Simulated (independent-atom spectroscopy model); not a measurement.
# X-ray reflectivity of ZrO₂ / Au / TiSi₂ / CuO / SiC

Model calculation of the specular X-ray reflectivity by Parratt recursion with Névot-Croce roughness and Henke factors; no beam divergence or background; θ is the grazing angle of incidence, not 2θ. Photon energy 8047.8 eV; layers from the top.

| layer | density (g/cm³) | thickness (nm) | roughness of its top (nm) |
| --- | --- | --- | --- |
| ZrO₂ | 4.86 | 5.47 | 0.6 |
| Au | 16.65 | 2.32 | 0.43 |
| TiSi₂ | 3.87 | 4.19 | 0.77 |
| CuO | 6.21 | 12.1 | 0.96 |
| SiC | 3.21 | substrate | 0.33 |

```csv
θ (°),log₁₀ R
0.09,-0.01
0.13,-0.02
0.17,-0.02
0.21,-0.03
0.25,-0.05
0.29,-0.07
0.33,-0.14
0.37,-0.52
0.41,-0.60
0.45,-0.63
0.49,-0.91
0.53,-1.29
0.57,-1.46
0.61,-1.45
0.65,-1.42
0.69,-1.46
0.73,-1.57
0.77,-1.69
0.81,-1.69
0.85,-1.66
0.89,-1.70
0.93,-1.86
0.97,-2.10
1.01,-2.29
1.05,-2.35
1.09,-2.40
1.13,-2.55
1.17,-2.82
1.21,-3.15
1.25,-3.33
1.29,-3.23
1.33,-3.11
1.37,-3.08
1.41,-3.19
1.45,-3.41
1.49,-3.58
1.53,-3.50
1.57,-3.43
1.61,-3.51
1.65,-3.80
1.69,-4.20
1.73,-4.22
1.77,-4.05
1.81,-4.08
1.85,-4.36
1.89,-4.94
1.93,-5.26
1.97,-4.83
2.01,-4.65
2.05,-4.67
2.09,-4.86
2.13,-5.28
2.17,-5.57
2.21,-5.04
2.25,-4.74
2.29,-4.69
2.33,-4.86
2.37,-5.22
2.41,-5.30
2.45,-5.01
```

The reflectivity stays below one half from 0.37° on. Away from its ends the grid shows 8 minima deeper than 0.02 in log₁₀ R, and log₁₀ R is -5.0 at 2.45°.
